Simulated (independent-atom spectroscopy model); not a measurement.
Calculated for a thin film: kinematic factor at the mean atomic weight, Rutherford cross section in the laboratory frame with L'Ecuyer screening, area = atoms × cross section. Energy loss, isotope splitting and nuclear resonances are left out, resolution is ideal, and atoms about as light as the ion give no peak. Conditions: 1 MeV ⁴He ions, scattering angle 165°.

Q: Which composition gives this spectrum?

| energy (keV) | relative intensity |
| --- | --- |
| 75 | 0.54 |
| 366 | 23.8 |
| 719 | 100.0 |

In this model the signal per atom, relative to the largest, is 0.00864 for the peak at 75, 0.119 for the peak at 366, 1.00 for the peak at 719.

A. LiTi₈O₁₆
B. Li₄TiO₄
C. Li₅Ti₈O₁₆
D. Li₄Ti₃O₈

A: C. Assignments: 75 Li, 366 O, 719 Ti. Intensity over signal per atom gives Li 0.54/0.00864 ≈ 62, O 23.8/0.119 ≈ 200, Ti 100.0/1.00 ≈ 100, in the ratio 5 : 16 : 8.
